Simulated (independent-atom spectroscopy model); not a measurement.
## X-ray reflectivity of GaP / SiO₂

Simulated: specular X-ray reflectivity by Parratt recursion with Névot-Croce roughness and Henke factors; no beam divergence or background; θ is the grazing angle of incidence, not 2θ. Photon energy 8047.8 eV; layers from the top.

```
layer  density (g/cm³)  thickness (nm)  roughness of its top (nm)
  GaP             3.53            4.52                       0.58
 SiO₂              2.2       substrate                       0.27
```

(θ (°), log₁₀ R): (0.100, -0.01), (0.150, -0.02), (0.200, -0.04), (0.250, -0.75), (0.300, -1.14), (0.350, -1.42), (0.400, -1.65), (0.450, -1.85), (0.500, -2.05), (0.550, -2.24), (0.600, -2.43), (0.650, -2.63), (0.700, -2.84), (0.750, -3.06), (0.800, -3.29), (0.850, -3.53), (0.900, -3.79), (0.950, -4.04), (1.000, -4.24), (1.050, -4.35), (1.100, -4.37), (1.150, -4.35), (1.200, -4.32), (1.250, -4.31), (1.300, -4.31), (1.350, -4.34), (1.400, -4.38), (1.450, -4.45), (1.500, -4.53), (1.550, -4.64), (1.600, -4.76), (1.650, -4.91), (1.700, -5.09), (1.750, -5.30), (1.800, -5.56), (1.850, -5.90), (1.900, -6.36), (1.950, -7.07), (2.000, -7.31), (2.050, -6.70)

The reflectivity stays below one half from 0.25° on. Away from its ends the grid shows 2 minima deeper than 0.02 in log₁₀ R, and log₁₀ R is -6.7 at 2.05°.
